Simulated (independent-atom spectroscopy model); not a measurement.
Calculated for a thin film: kinematic factor at the mean atomic weight, Rutherford cross section in the laboratory frame with L'Ecuyer screening, area = atoms × cross section. Energy loss, isotope splitting and nuclear resonances are left out, resolution is ideal, and atoms about as light as the ion give no peak. Conditions: 3 MeV ⁷Li ions, scattering angle 120°.

Q: Which composition gives this spectrum?

```
energy (keV)  relative intensity
        1392                 4.1
        2053                10.0
        2640               100.0
```

In this model the signal per atom, relative to the largest, is 0.0412 for the peak at 1392, 0.150 for the peak at 2053, 1.00 for the peak at 2640.

A. Ho₃Fe₂Si₃
B. Ho₂Fe₉Si₃
C. Ho₂FeSi₄
D. HoFeSi

A: A. Assignments: 1392 Si, 2053 Fe, 2640 Ho. Intensity over signal per atom gives Si 4.1/0.0412 ≈ 100, Fe 10.0/0.150 ≈ 67, Ho 100.0/1.00 ≈ 100, in the ratio 3 : 2 : 3.
